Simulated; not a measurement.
CaZn2As2:
```yaml
crystal:
  lattice:
    - [4.11954, 0.00000, 0.00000]
    - [-2.05977, 3.56762, 0.00000]
    - [0.00000, 0.00000, 6.90570]
  atoms:
    - { symbol: Ca, position: [0.00000, 0.00000, 0.00000] }
    - { symbol: Zn, position: [0.33333, 0.66667, 0.63081] }
    - { symbol: Zn, position: [0.66667, 0.33333, 0.36919] }
    - { symbol: As, position: [0.33333, 0.66667, 0.25731] }
    - { symbol: As, position: [0.66667, 0.33333, 0.74269] }
```

Relaxed with PBEsol. Special points in fractions of this cell's reciprocal vectors: Γ (0.000, 0.000, 0.000); M (0.500, 0.000, 0.000); K (0.333, 0.333, 0.000); A (0.000, 0.000, 0.500); L (0.500, 0.000, 0.500); H (0.333, 0.333, 0.500).

Question: List the band energies nearest the valence-band maximum at these points for PBEsol with spin–orbit coupling in a plane-wave PAW code.

Answer: In eV from the valence-band maximum; about four levels below and three above (degenerate sets whole), none deeper than 8.9 eV; points with the same levels are listed once.

```tsv
k	below	above
Γ	-0.05 -0.05 0.00 0.00	0.35 0.35 0.92 0.92
M	-2.56 -2.56 -1.66 -1.66	0.48 0.48 2.49 2.49
K	-2.82 -2.82 -2.82 -2.82 -2.55 -2.55	2.47 2.47 2.86 2.86
A	-0.92 -0.92 -0.91 -0.91	0.44 0.44 1.61 1.61
L	-1.50 -1.50 -1.34 -1.34	0.89 0.89 1.35 1.35
H	-2.10 -2.10 -2.07 -2.07	1.69 1.69 1.69 1.69
```

Space group P-3m1. The first step of the workflow began from a Materials Project structure, measured or hypothetical; the Crystallography Open Database files this formula in space group No. 164, but the cells were not matched. Whether it is the stable phase at ambient conditions was not checked. The cell was relaxed with PBEsol under the symmetry of its start; whether a distortion lowers the energy is not shown.

Potentials: the later of the program's two PAW sets.
